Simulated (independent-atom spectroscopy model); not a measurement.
Simulated ion backscattering from a thin film (Rutherford cross sections with L'Ecuyer screening, mean atomic weights, no energy loss or resonances); ideal resolution, and atoms about as light as the ion give no peak. Conditions: 2 MeV ⁴He ions, scattering angle 160°.

**Question.** Which composition gives this spectrum?

```tsv
energy (keV)	relative intensity
1011	4.7
1646	100.0
1814	57.3
```

In this model the signal per atom, relative to the largest, is 0.0274 for the peak at 1011, 0.291 for the peak at 1646, 1.00 for the peak at 1814.

A. Na₂TbBr₅
B. Na₂Tb₃Br₄
C. Na₃TbBr₆
D. Na₂TbBr₇

**Answer.** C. Assignments: 1011 Na, 1646 Br, 1814 Tb. Intensity over signal per atom gives Na 4.7/0.0274 ≈ 170, Br 100.0/0.291 ≈ 340, Tb 57.3/1.00 ≈ 57, in the ratio 3 : 6 : 1.
